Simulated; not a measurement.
SiO2 in space group P4_12_12 (No. 92; Si on 4a, O on 8b) at seven volumes, r²SCAN (plane waves, PAW), shape and atoms relaxed at each. One row is withheld.

```tsv
V (Å³/atom)	P (GPa)	gap on the k-mesh (eV)
13.030	1.70	6.54
13.459	1.02	6.47
13.889	0.46	6.41
14.319	0.00	6.35
14.748	-0.42	6.29
15.178	-0.79	6.23
15.607	?	?
```

Question: Fit the shown pressures and predict the withheld one.

Answer: P = (3/2)B₀(x^(7/2) − x^(5/2))[1 + (3/4)(B′ − 4)(x − 1)] with x = (V₀/V)^(2/3). Least squares on the six rows gives V₀ = 14.305 Å³/atom, B₀ = 14.9 GPa, B′ = 4.18. At V = 15.607, x = 0.9436 and P = -1.08 GPa. The run itself gave -1.10 GPa.

Question: Do the same for the gap.

Answer: A parabola in y = ln(V/V₀) gives E_g = 6.35 + (-2.0)y + (0)y² eV; at y = 0.0871 that is 6.17 eV. The run gave 6.18 eV.

The cell was relaxed with r²SCAN under the symmetry of its start; phonons on a q-mesh show no instability.

Potentials: the earlier of the program's two PAW sets. The files were generated under PBE; for other functionals the program regenerates the frozen cores, and for LDA and PBEsol the local potential too.
